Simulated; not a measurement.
## Profile along the Al–As line in hypothetical AlAs (wurtzite)

hypothetical AlAs (wurtzite)

```cif
data_Al2As2
_chemical_formula_sum 'Al2 As2'
_space_group_name_H-M_alt 'P63mc'
_space_group_IT_number 186
_space_group_name_Hall 'P 6c -2c'
_cell_length_a 4.00346
_cell_length_b 4.00346
_cell_length_c 6.58077
_cell_angle_alpha 90.000
_cell_angle_beta 90.000
_cell_angle_gamma 120.000
loop_
_atom_site_label
_atom_site_type_symbol
_atom_site_symmetry_multiplicity
_atom_site_Wyckoff_symbol
_atom_site_fract_x
_atom_site_fract_y
_atom_site_fract_z
_atom_site_occupancy
Al1 Al 2 b 0.33333 0.66667 0.49984 1
As1 As 2 b 0.33333 0.66667 0.12536 1
```

Fields along a shortest Al–As line of a (1 -1 0 0) plane (2.46 Å), from Al to As, interpolated on the slice's grid. Computed with PBEsol (plane waves to 420 eV, PAW, scalar-relativistic). k mesh 10×10×5. Near the nuclei the fields are pseudised (PAW); where an atom keeps semicore shells as valence, they peak there. AlAs was placed on the wurtzite prototype; in this space group it isn't among the measured cells at hand, so it is a hypothetical phase, unless it forms under other conditions; the measured ambient cells at hand have space group No. 216. AlAs was relaxed with its symmetry unable to fall.

| distance from Al (Å) | valence electron density (e/Å³) | electron localisation function |
|---|---|---|
| 0.00 | 0.06 | x |
| 0.12 | 0.06 | x |
| 0.25 | 0.07 | x |
| 0.37 | 0.08 | x |
| 0.49 | 0.11 | x |
| 0.61 | 0.18 | 0.41 |
| 0.74 | 0.25 | 0.72 |
| 0.86 | 0.31 | 0.91 |
| 0.98 | 0.36 | 0.92 |
| 1.11 | 0.41 | 0.91 |
| 1.23 | 0.47 | 0.90 |
| 1.35 | 0.54 | 0.86 |
| 1.48 | 0.65 | 0.80 |
| 1.60 | 0.85 | 0.75 |
| 1.72 | 1.41 | 0.66 |
| 1.84 | 2.88 | 0.53 |
| 1.97 | 6.35 | x |
| 2.09 | 12.94 | x |
| 2.21 | 21.94 | x |
| 2.34 | 30.33 | x |
| 2.46 | 33.85 | x |

x: too close to a nucleus for the ELF to mean much.

Density on the Al–As line (2.46 Å) at its midpoint: 0.47 e/Å³. ELF at that point: 0.90. ELF maximum in the middle third of the Al–As line: 0.92, 1.0 Å from Al.
